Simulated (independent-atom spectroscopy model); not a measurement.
# Microprobe k-ratios of ClF₅

Material: ClF₅, density 2.619 g/cm³ (from a DFT-relaxed cell). k-ratios are calculated against notional pure-element standards by Monte Carlo with 8000 tracks; absorption is included, secondary fluorescence is not, and H to Be give no line. Absorption of lines under 1 keV comes from tables that are poor there, so their k-ratios are uncertain by tens of per cent; lines near an edge of the matrix are ill-defined too.

Beam 10 keV at normal incidence, take-off angle 40°.

| line | mass share (%) | k-ratio | k / mass fraction | escaping fraction | mean depth (nm) |
| --- | --- | --- | --- | --- | --- |
| Cl Kα | 27.2 | 0.248 | 0.91 | 0.95 | 320 |
| F Kα | 72.8 | 0.578 | 0.79 | 0.67 | 390 |

Run: 0.34 s of CPU time on 1 thread of Intel(R) Xeon(R) Processor @ 2.60GHz (shared host), peak memory 0.87 GiB. The time includes the standards where they had not yet been cached.
